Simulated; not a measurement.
Given:

AgI:
```xyz
2
Lattice="0.0000 2.9926 2.9926 2.9926 0.0000 2.9926 2.9926 2.9926 0.0000" Properties=species:S:1:pos:R:3 pbc="T T T"
Ag     0.0000     0.0000     0.0000
I      2.9926     2.9926     2.9926
```

This is the PBEsol-relaxed structure.

Q: All from PBEsol (plane waves, PAW), unless another level is named. Give the Debye temperature from the elastic constants.

A: 156 K.

Q: Predict the elastic constants (relaxed ions, GPa).

A: C11 = 74.1, C12 = 33.5, C44 = 10.9.

Space group Fm-3m (rock salt). This is a known high-pressure phase of the composition, computed here at zero pressure and temperature. The PBEsol relaxation kept the symmetry of its start; its stability against distortions is not shown here. No spin polarisation was allowed. Scalar-relativistic: spin–orbit coupling is off unless named, which matters more the heavier the elements.

Potentials: the later of the program's two PAW sets.
